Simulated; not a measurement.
Ca3Sb4: balancing the decomposition

Theory: DFT PBE, scalar-relativistic, plane waves, PAW. All cells share a 420 eV cutoff and Γ-centred k meshes spaced at most about 0.3 Å⁻¹ (about 0.25 or finer for metals, 2π included). No spin polarisation.

The zero of energy is the elements' standard structures at the same level; no fitted shifts are applied.

Temperature and zero-point effects are left out. These runs have no spin–orbit coupling, which can matter for Sb.

A trial structure of Ca3Sb4 (reached from: W3N4 type (Pm-3m); relaxed: space group Pm-3m (No. 221), a = 6.302 Å) has a formation energy of -0.255 eV/atom. At its composition the lowest mixture among the elements and 4 reference phases computed alike (others may be missing) consists of these:

```tsv
phase	source	ΔE_f (eV/atom)
CaSb2 (P2_1/m)	Materials Project	-0.619
Ca11Sb10 (I4/mmm)	Materials Project	-0.955
```

Q: Write the balanced decomposition and find its energy per atom, per formula unit and per mole of formula units.

A: Balancing Ca and Sb gives 6 Ca3Sb4 → 7 CaSb2 + Ca11Sb10. The left side holds 42 atoms, and the products take 21/42 (CaSb2) and 21/42 (Ca11Sb10) of them. The mixture therefore lies at 21/42 × (-0.619) + 21/42 × (-0.955) = -0.787 eV/atom. The reaction energy is -0.787 − (-0.255) = -0.532 eV/atom. Times 7 atoms that is -3.724 eV per Ca3Sb4, and times 96.485 it is -359 kJ per mole of Ca3Sb4. Decomposition is downhill, so the trial structure is unstable against this mixture.
